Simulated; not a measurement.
HfW2C2O2 as a free-standing sheet: computed properties

HfW2C2O2:
```
CELL_PARAMETERS angstrom
      2.99280     0.00000     0.00000
     -1.49640     2.59184     0.00000
      0.00000     0.00000    42.00000
ATOMIC_POSITIONS crystal
  O  0.66667 0.33333 0.40770
  W  0.33333 0.66667 0.43587
  C  0.66667 0.33333 0.46623
  Hf 0.00000 0.00000 0.50000
  C  0.33333 0.66667 0.53377
  W  0.66667 0.33333 0.56413
  O  0.33333 0.66667 0.59230
```
The layer is periodic in x and y and isolated along z.

Method: r²SCAN+D4 in a plane-wave PAW code. Lattice and atoms are relaxed at this level; other levels are named.

Structure:

- In-plane lattice = a = 2.993 Å
- Distance between the outermost nuclei = 7.75 Å

Electronic structure:

- Electronic character = no gap, with almost no states at the Fermi level
- Work function = 6.20 eV
- Gap with spin–orbit coupling = about 0.29 eV on the mesh and path

Charges:

- Bader charges = O -1.09, W +1.89, C -1.80, Hf +2.00 e

Space group P-3m1 (ordered double-metal MXene-type). The layer was typed in or built on a layer type; whether it exists free-standing was not checked. The r²SCAN+D4 relaxation kept the symmetry of its start; its stability against distortions is not shown here. No spin polarisation was allowed. No Hubbard U is applied. A small band overlap can be real or an error of a semilocal functional. Spin–orbit coupling is left out wherever it is not named.

Potentials: the later of the program's two PAW sets.
